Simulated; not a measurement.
LiTl (CsCl type, space group No. 221), a = 3.453 Å, b = 3.453 Å, c = 3.453 Å, α = 90.00°, β = 90.00°, γ = 90.00°.

Relaxed with r²SCAN.

Question: Which orbitals make up the states near the Fermi level in r²SCAN (plane waves, PAW)?

Answer: Within 0.5 eV of the Fermi level: Tl 6p 81 %, Tl 6s 12 %. Projections are on Löwdin-orthogonalised atomic valence shells; empty p or d shells of many metals are not among them.

Question: Tabulate the density of states.

Answer: States/eV per cell of 2 atoms, in 0.25 eV bins, energy from the Fermi level.

| E (eV) | total | Tl 6p | Tl 6s | Li 2s |
|---|---|---|---|---|
| -7.85 | 0.43 | 0.09 | 0.26 | 0.07 |
| -7.60 | 0.50 | 0.10 | 0.32 | 0.06 |
| -7.35 | 0.64 | 0.12 | 0.45 | 0.05 |
| -7.10 | 0.61 | 0.13 | 0.42 | 0.03 |
| -6.85 | 0.56 | 0.14 | 0.39 | 0.02 |
| -6.60 | 0.52 | 0.13 | 0.35 | 0.02 |
| -6.35 | 0.47 | 0.12 | 0.33 | 0.01 |
| -6.10 | 0.44 | 0.11 | 0.31 | 0.01 |
| -5.85 | 0.40 | 0.10 | 0.28 | 0.00 |
| -5.60 | 0.36 | 0.09 | 0.27 | 0.00 |
| -5.35 | 0.33 | 0.07 | 0.25 | 0.00 |
| -5.10 | 0.30 | 0.06 | 0.24 | 0.00 |
| -4.85 | 0.22 | 0.04 | 0.17 | 0.00 |
| -4.60 | 0.16 | 0.03 | 0.12 | 0.00 |
| -4.35 | 0.12 | 0.02 | 0.09 | 0.00 |
| -4.10 | 0.09 | 0.02 | 0.07 | 0.00 |
| -3.85 | 0.07 | 0.01 | 0.06 | 0.00 |
| -3.60 | 0.05 | 0.01 | 0.04 | 0.00 |
| -3.35 | 0.12 | 0.07 | 0.03 | 0.01 |
| -3.10 | 0.25 | 0.18 | 0.03 | 0.03 |
| -2.85 | 0.33 | 0.26 | 0.02 | 0.03 |
| -2.60 | 0.42 | 0.34 | 0.02 | 0.03 |
| -2.35 | 0.51 | 0.43 | 0.02 | 0.03 |
| -2.10 | 0.69 | 0.60 | 0.03 | 0.03 |
| -1.85 | 0.79 | 0.70 | 0.04 | 0.03 |
| -1.60 | 0.78 | 0.68 | 0.04 | 0.02 |
| -1.35 | 0.73 | 0.64 | 0.05 | 0.02 |
| -1.10 | 0.73 | 0.63 | 0.05 | 0.02 |
| -0.85 | 0.71 | 0.61 | 0.06 | 0.01 |
| -0.60 | 0.68 | 0.58 | 0.06 | 0.01 |
| -0.35 | 0.68 | 0.56 | 0.07 | 0.01 |
| -0.10 | 0.68 | 0.55 | 0.08 | 0.01 |
| 0.15 | 0.64 | 0.52 | 0.08 | 0.01 |
| 0.40 | 0.64 | 0.50 | 0.09 | 0.01 |
| 0.65 | 0.67 | 0.52 | 0.10 | 0.02 |
| 0.90 | 0.62 | 0.47 | 0.10 | 0.02 |
| 1.15 | 0.60 | 0.44 | 0.10 | 0.02 |
| 1.40 | 0.59 | 0.43 | 0.10 | 0.02 |
| 1.65 | 0.61 | 0.44 | 0.10 | 0.02 |
| 1.90 | 0.57 | 0.41 | 0.10 | 0.02 |
| 2.15 | 0.58 | 0.42 | 0.10 | 0.02 |
| 2.40 | 0.56 | 0.41 | 0.09 | 0.02 |
| 2.65 | 0.58 | 0.42 | 0.09 | 0.01 |
| 2.90 | 0.58 | 0.42 | 0.08 | 0.02 |
| 3.15 | 0.56 | 0.41 | 0.07 | 0.02 |
| 3.40 | 0.60 | 0.43 | 0.07 | 0.02 |
| 3.65 | 0.70 | 0.46 | 0.06 | 0.07 |
| 3.90 | 1.12 | 0.50 | 0.06 | 0.28 |
| 4.15 | 1.12 | 0.48 | 0.05 | 0.25 |
| 4.40 | 1.05 | 0.46 | 0.04 | 0.21 |
| 4.65 | 1.04 | 0.45 | 0.03 | 0.19 |

Space group Pm-3m (CsCl type). The workflow started from a Materials Project entry (that database holds measured and hypothetical structures alike); the Crystallography Open Database files this formula in space group No. 221, but the cells were not matched. Whether it is the stable phase at ambient conditions was not checked. The cell was relaxed with r²SCAN under the symmetry of its start; its stability against distortions is not shown here. Scalar-relativistic: spin–orbit coupling is off unless named, which matters more the heavier the elements.

Potentials: the later of the program's two PAW sets.
